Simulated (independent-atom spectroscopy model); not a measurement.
## Photoelectron survey of Sr₂AlBiO₆

Material: Sr₂AlBiO₆, density 6.426 g/cm³ (from a DFT-relaxed cell). Peak areas are calculated for a homogeneous solid (computed cross sections, dipole angular factors, TPP-2M paths, tabulated binding energies of the elements, no chemical shifts). The TPP-2M gap parameter is set to 0, which shortens the paths if the solid is an insulator. At this photon energy non-dipole terms are ignored and TPP-2M is extrapolated. Listed are full shells bound by more than 14 eV, with kinetic energy above 150 eV and area above 1 % of the strongest (a doublet is listed only if both partners pass the cuts on binding and kinetic energy, and then whole if its stronger partner passes 1 %); Auger lines and the 2s levels of N, O and F are left out, and shallow levels are bands in real solids.

Conditions: photon energy 9251.7 eV, 45° between source and analyser.

```tsv
binding energy (eV)	assignment	relative intensity
20.1	Sr 4p3/2	1.4
21.6	Sr 4p1/2	0.82
23.8	Bi 5d5/2	3.4
26.9	Bi 5d3/2	2.6
38.9	Sr 4s	2.1
92.6	Bi 5p3/2	6.4
119.0	Bi 5p1/2	4.0
134.2	Sr 3d5/2	1.3
136.0	Sr 3d3/2	0.92
157.0	Bi 4f7/2	3.2
159.3	Bi 5s	3.6
162.3	Bi 4f5/2	2.7
270.0	Sr 3p3/2	12.0
280.3	Sr 3p1/2	6.8
358.7	Sr 3s	13.7
440.1	Bi 4d5/2	24.9
464.0	Bi 4d3/2	18.8
532.0	O 1s	10.9
678.8	Bi 4p3/2	31.6
805.2	Bi 4p1/2	18.6
939.0	Bi 4s	14.8
1559.0	Al 1s	12.4
1940.0	Sr 2p3/2	67.9
2007.0	Sr 2p1/2	38.1
2216.0	Sr 2s	67.0
2580.0	Bi 3d5/2	95.2
2688.0	Bi 3d3/2	71.1
3177.0	Bi 3p3/2	100.0
3696.0	Bi 3p1/2	53.0
3999.0	Bi 3s	35.3
```
